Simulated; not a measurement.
A plane-wave DFT run (scalar-relativistic PAW potentials unless the input names others): input and command.

```yaml
crystal:
  lattice:
    - [0.0488513109, 5.9698426428, -5.9195339555]
    - [-5.8706826446, 0.0, -5.8706826446]
    - [-5.9195339555, 5.9698426428, 0.0488513109]
  atoms:
    - { symbol: Li, position: [0.0, 0.5, 0.0] }
    - { symbol: Be, position: [0.5, 0.5, 0.0] }
    - { symbol: Li, position: [0.0, 0.0, 0.0] }
    - { symbol: Be, position: [0.5, 0.0, 0.0] }
    - { symbol: Li, position: [0.0, 0.5, 0.5] }
    - { symbol: Li, position: [0.5, 0.5, 0.5] }
    - { symbol: Li, position: [0.0, 0.0, 0.5] }
    - { symbol: Li, position: [0.5, 0.0, 0.5] }
    - { symbol: I, position: [0.7455128215, 0.7544871785, 0.2455128215] }
    - { symbol: I, position: [0.2590484187, 0.75, 0.2409515813] }
    - { symbol: I, position: [0.7455128215, 0.2544871785, 0.2455128215] }
    - { symbol: I, position: [0.2590484187, 0.25, 0.2409515813] }
    - { symbol: I, position: [0.7409515813, 0.75, 0.7590484187] }
    - { symbol: I, position: [0.2544871785, 0.7455128215, 0.7544871785] }
    - { symbol: I, position: [0.7409515813, 0.25, 0.7590484187] }
    - { symbol: I, position: [0.2544871785, 0.2455128215, 0.7544871785] }
basis:
  ecutwfc: "400 K"
kpoints:
  mp_grid: { grid: [6, 6, 6] }
hamiltonian:
  xc: pbe
scf:
  occupations: { method: gaussian, width: 0.1 }
  max_iter: 100
output:
  forces: true
  eigenvalues: true
  stress: true
```

```bash
dft run input.yaml --threads 2 --pin off --max-ram 5120MiB --backend cpu --events-out ev --progress --plain --runs-dir out
```

Q: What will the program do with this input?

A: The program refuses it, because of a cutoff in the wrong unit (basis.ecutwfc: 420 → "400 K"). With the sound run's settings it is accepted.

Abridged log:
```
Error: inconsistent input (basis.ecutwfc, kpoints): the smallest per-k basis holds n_pw = 0 plane waves (k-point 1, counted from 0 among those solved) but the deck needs at least 80 band(s) per channel, and no run solves more bands than the smallest per-k basis has plane waves; raise basis.ecutwfc until the smallest per-k basis, which caps the automatic band count, holds at least 80 plane waves
```